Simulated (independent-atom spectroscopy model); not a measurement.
Angle-resolved photoemission from 1.8 nm SrTiO₃ on GaAs

Model calculation of the angle-resolved photoelectron peak ratio of a uniform film on a substrate, with effective attenuation lengths from TPP-2M inelastic mean free paths (nominal band gaps) corrected for elastic scattering by the single-scattering albedo, Dirac-Hartree-Slater cross sections, magic-angle geometry in the dipole approximation. Angles are from the surface normal. Film SrTiO₃ (4.99 g/cm³) on GaAs (5.32 g/cm³), photon energy 9251.7 eV, peaks Ti 1s (film) and As 2s (substrate).

Attenuation lengths: 5.89 nm for the film peak in the film, 9.88 nm for the substrate peak in the film and 11.0 nm in the substrate.

The ratio is R = R∞·[1 − exp(−d/(L_f cos θ))]/exp(−d/(L_s cos θ)), with L_f and L_s the first two lengths and R∞ = 1.475 the ratio of the bulk signals, which holds the third.

| emission angle (°) | film/substrate ratio |
| --- | --- |
| 0 | 0.466 |
| 10 | 0.474 |
| 20 | 0.497 |
| 30 | 0.541 |
| 40 | 0.616 |
| 45 | 0.670 |
| 50 | 0.741 |
| 55 | 0.837 |
